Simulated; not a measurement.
The cell whose phonons are given is a generated cell of Nb: the first start was made by placing the elements on the sites of a structure type, and the end was not matched to a known phase here, so it may be hypothetical. Known forms of Nb include space group No. 229.

Phonons of a relaxed structure of Nb by density-functional perturbation theory (low response-accuracy setting, no LO–TO term) at Γ and zone-boundary points with q components 0 or ½ of the primitive reciprocal vectors. The numbers are results of r2SCAN (plane waves to 500 eV, PAW, scalar-relativistic), not measurements. Γ-centred k-mesh 16×16×16, Fermi–Dirac smearing 0.05 eV. The values are rounded to 5 cm⁻¹; in metals and narrow-gap cells they move by 10 % and more with mesh and smearing.

```yaml
crystal:
  lattice:
    - [-2.59177, 2.59177, 1.41509]
    - [2.59177, -2.59177, 1.41509]
    - [2.59177, 2.59177, -1.41509]
  atoms:
    - { symbol: Nb, position: [0.75000, 0.25000, 0.50000] }
    - { symbol: Nb, position: [0.00000, 0.00000, 0.00000] }
```

Space group I4₁/amd (No. 141), AFLOW prototype A_tI4_141_a (A5, as in Sn).

**Question.** Is this structure dynamically stable at those wavevectors?

**Answer.** It is dynamically unstable: imaginary modes at M (½, ½, ½) (115i cm⁻¹).

**Question.** Give the phonon wavenumbers.

**Answer.** 
| q | wavenumbers (cm⁻¹; i marks imaginary) |
|---|---|
| Γ | 0 (×3), 130, 240 (×2) |
| N (½, 0, 0) | 50, 135, 160, 205, 220, 255 |
| X (½, ½, 0) | 50 (×2), 155 (×2), 165 (×2) |
| M (½, ½, ½) | 115i (×2), 75 (×2), 240 (×2) |

**Question.** The atoms are displaced along the most unstable mode at M (½, ½, ½) (one member of a degenerate set) (largest move 0.15 Å) and cell and atoms are relaxed. What results?

**Answer.** The pattern moves Nb by 1.00 (largest amplitude of each element, relative to the largest of all) and lowers the symmetry to Pnma (No. 62) in a cell of 4 atoms. On relaxation it does not go back: it reaches Pnma (No. 62), 0.49 eV/atom below the parent; volume -4.0 %.

Space group Pnma (No. 62); a = 5.404 Å, b = 4.848 Å, c = 2.787 Å, α = β = γ = 90.00°

```csv
atom,site,symmetry,x,y,z
Nb,4c,.m.,0.1313,0.2500,0.1498
```

No spin polarisation in the result.
